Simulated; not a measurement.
BiB (zinc blende, F-43m) under volume change, DFT-PBEsol with PAW potentials, scaled uniformly.

```json
[
 {"V (Å³/atom)": "18.466", "E − E(relaxed) (meV/atom)": "49.9", "P (GPa)": "9.54", "gap on the k-mesh (eV)": "0.61"},
 {"V (Å³/atom)": "19.074", "E − E(relaxed) (meV/atom)": "[?]", "P (GPa)": "[?]", "gap on the k-mesh (eV)": "[?]"},
 {"V (Å³/atom)": "19.683", "E − E(relaxed) (meV/atom)": "[?]", "P (GPa)": "[?]", "gap on the k-mesh (eV)": "[?]"},
 {"V (Å³/atom)": "20.292", "E − E(relaxed) (meV/atom)": "0.0", "P (GPa)": "0.00", "gap on the k-mesh (eV)": "0.45"},
 {"V (Å³/atom)": "20.901", "E − E(relaxed) (meV/atom)": "4.4", "P (GPa)": "-2.26", "gap on the k-mesh (eV)": "0.23"},
 {"V (Å³/atom)": "21.510", "E − E(relaxed) (meV/atom)": "16.7", "P (GPa)": "-4.17", "gap on the k-mesh (eV)": "0.01"},
 {"V (Å³/atom)": "22.118", "E − E(relaxed) (meV/atom)": "35.5", "P (GPa)": "-5.72", "gap on the k-mesh (eV)": "0.00"}
]
```

Fill in the missing entries.


- 19.683, E − E(relaxed) (meV/atom): 4.9
- 19.683, P (GPa): 2.67
- 19.683, gap on the k-mesh (eV): 0.59
- 19.074, E − E(relaxed) (meV/atom): 20.9
- 19.074, P (GPa): 5.82
- 19.074, gap on the k-mesh (eV): 0.63

What does a third-order Birch–Murnaghan fit give for V₀, B₀ and B′?

V₀ = 20.29 Å³/atom, B₀ = 81.3 GPa, B′ = 4.6.

The cell is a constructed one: a structure type filled with these elements; neither database checked (COD, Materials Project) lists it. Whether it is the stable phase at ambient conditions was not checked. The PBEsol relaxation kept the symmetry of its start; of distortions, only those at the zone centre were tested. Scalar-relativistic: spin–orbit coupling is off unless named, which matters more the heavier the elements.

Potentials: the later of the program's two PAW sets.
